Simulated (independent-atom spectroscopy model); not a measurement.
## X-ray reflectivity of LiNbO₃ / ZnSe / BaTiO₃ / SrTiO₃

Calculated: specular X-ray reflectivity by Parratt recursion with Névot-Croce roughness and Henke factors; no beam divergence or background; θ is the grazing angle of incidence, not 2θ. Photon energy 6930.3 eV; layers from the top.

| layer | density (g/cm³) | thickness (nm) | roughness of its top (nm) |
| --- | --- | --- | --- |
| LiNbO₃ | 4.57 | 21.6 | 0.31 |
| ZnSe | 4.53 | 1.71 | 0.37 |
| BaTiO₃ | 5.78 | 1.72 | 0.31 |
| SrTiO₃ | 5.12 | substrate | 0.18 |

(θ (°), log₁₀ R): (0.100, -0.01), (0.150, -0.02), (0.200, -0.03), (0.250, -0.04), (0.300, -0.07), (0.350, -0.27), (0.400, -0.88), (0.450, -1.32), (0.500, -1.67), (0.550, -1.75), (0.600, -1.95), (0.650, -2.28), (0.700, -2.38), (0.750, -2.36), (0.800, -2.54), (0.850, -2.90), (0.900, -2.90), (0.950, -2.78), (1.000, -2.93), (1.050, -3.36), (1.100, -3.37), (1.150, -3.13), (1.200, -3.22), (1.250, -3.68), (1.300, -3.83), (1.350, -3.45), (1.400, -3.45), (1.450, -3.87), (1.500, -4.29), (1.550, -3.79), (1.600, -3.68), (1.650, -3.99), (1.700, -4.65), (1.750, -4.17), (1.800, -3.93), (1.850, -4.12), (1.900, -4.77), (1.950, -4.57), (2.000, -4.21), (2.050, -4.29)

The reflectivity stays below one half from 0.4° on. Away from its ends the grid shows 7 minima deeper than 0.02 in log₁₀ R, and log₁₀ R is -4.3 at 2.05°.
